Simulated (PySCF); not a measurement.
HBeI (SMILES [BeH][I]): values from several kinds of calculation

**Molecular properties.** Dipole moment: 0.17 D (CAM-B3LYP/def2-TZVPD, PySCF) [1]. Dipole moment: 0.02 D (r2SCAN/def2-TZVPD, PySCF) [1]. Highest occupied level: -9.37 eV (CAM-B3LYP/def2-TZVPD, PySCF) [1]. Highest occupied level: -7.34 eV (r2SCAN/def2-TZVPD, PySCF) [1]. Mean static polarisability: 51.3 bohr³ (CAM-B3LYP/def2-TZVPD, PySCF) [1]. Mean static polarisability: 52.1 bohr³ (r2SCAN/def2-TZVPD, PySCF) [1]. Orbital gap: 9.30 eV (CAM-B3LYP/def2-TZVPD, PySCF) [1]. Orbital gap: 6.04 eV (r2SCAN/def2-TZVPD, PySCF) [1].

[1] gas phase, geometry r2SCAN-D4/def2-TZVPD.

Levels differ between rows, so values are not all on one footing.
